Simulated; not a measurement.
The relaxed structure here is a generated cell of GeRh2: the first start was made by placing the elements on the sites of a structure type, and the end was not matched to a known phase here, so it may be hypothetical.

The end point of a relaxation of GeRh₂. Space group P6₂22 (No. 180). Level of theory: r2SCAN (plane waves to 500 eV, PAW, scalar-relativistic).

```xyz
9
Lattice="6.1904 0.0000 0.0000 -3.0952 5.3610 0.0000 0.0000 0.0000 6.5703" Properties=species:S:1:pos:R:3 pbc="T T T"
Ge     3.0952     0.0000     3.2851
Ge     1.5476     2.6805     5.4752
Ge    -1.5476     2.6805     1.0950
Rh     0.0000     1.2689     0.0000
Rh     5.0915     0.6344     2.1901
Rh     1.9963     4.7266     4.3802
Rh     3.0952     4.0921     0.0000
Rh    -1.9963     4.7266     2.1901
Rh     1.0989     0.6344     4.3802
```

```json
{
 "volume_per_atom": "24.23 Å³",
 "band_gap": "no gap (metallic)",
 "Density of states at the Fermi level": "about 1.5 states/eV/atom (0.05 eV Fermi–Dirac broadening, 9×9×7 k-mesh)",
 "shortest_distances": "Ge–Rh 2.36 Å; Rh–Rh 2.53 Å",
 "k-mesh": "9×9×7"
}
```

Band energies at high-symmetry points (eV from the Fermi level; labels of this space group; no spin-orbit coupling), from −5 eV up to 5.0 eV:

```csv
point,energies
Γ,-4.62 -4.62 -4.03 -3.87 -3.87 -3.82 -3.35 -3.35 -3.32 -3.32 -3.06 -2.98 -2.13 -2.12 -1.91 -1.91 -1.84 -1.80 -1.80 -1.14 -1.01 -1.01 -0.88 -0.71 -0.71 -0.59 -0.59 -0.15 -0.13 -0.13 0.15 0.15 1.18 1.99 2.64 2.90 2.90 3.16 3.16 3.69 4.42 4.42
M,-4.50 -4.39 -4.25 -3.57 -3.50 -3.46 -3.41 -2.98 -2.70 -2.63 -2.32 -2.31 -2.24 -2.16 -2.03 -1.89 -1.53 -1.47 -1.45 -1.42 -1.13 -1.06 -0.84 -0.79 -0.72 -0.72 -0.21 -0.19 -0.14 0.16 0.22 1.13 1.17 2.25 2.32 2.36 2.74 4.06 4.64
K,-4.59 -4.59 -3.65 -3.65 -3.61 -3.39 -3.39 -2.98 -2.95 -2.95 -2.08 -2.08 -2.02 -1.95 -1.90 -1.90 -1.80 -1.72 -1.39 -1.39 -1.31 -1.06 -0.81 -0.81 -0.68 -0.68 -0.21 -0.21 -0.12 -0.08 0.49 0.49 1.46 1.46 2.49 3.09 3.09 3.90 4.88
A,-4.10 -4.10 -3.83 -3.75 -3.75 -3.47 -3.34 -3.34 -2.72 -2.41 -2.41 -2.32 -2.32 -2.16 -1.89 -1.89 -1.54 -1.54 -1.43 -1.43 -1.18 -1.08 -0.66 -0.66 -0.36 -0.33 -0.15 -0.15 0.30 0.30 0.39 0.79 0.79 1.46 1.67 3.42 3.69 3.69 3.74 3.74 4.93
L,-4.76 -4.74 -4.67 -3.98 -3.89 -3.56 -3.34 -3.18 -3.17 -3.08 -2.94 -2.69 -2.62 -2.16 -1.96 -1.91 -1.80 -1.76 -1.50 -1.45 -1.41 -1.32 -0.55 -0.54 -0.49 -0.44 -0.39 -0.07 -0.07 -0.06 -0.04 0.42 0.68 1.01 1.13 1.91 3.46 3.76 3.84 4.61
H,-4.90 -4.55 -4.55 -3.94 -3.94 -3.61 -3.56 -3.18 -3.03 -3.03 -2.83 -2.81 -2.81 -2.31 -2.31 -1.63 -1.58 -1.58 -1.49 -1.49 -1.21 -1.21 -1.14 -0.54 -0.54 -0.52 -0.37 -0.37 -0.09 -0.03 -0.03 0.34 0.70 1.89 2.15 2.15 2.76 3.06 3.06
```

The calculation was run without spin polarisation, so a magnetic state is not ruled out.

The run could not lose the symmetry of its start, so the end can be a saddle point.
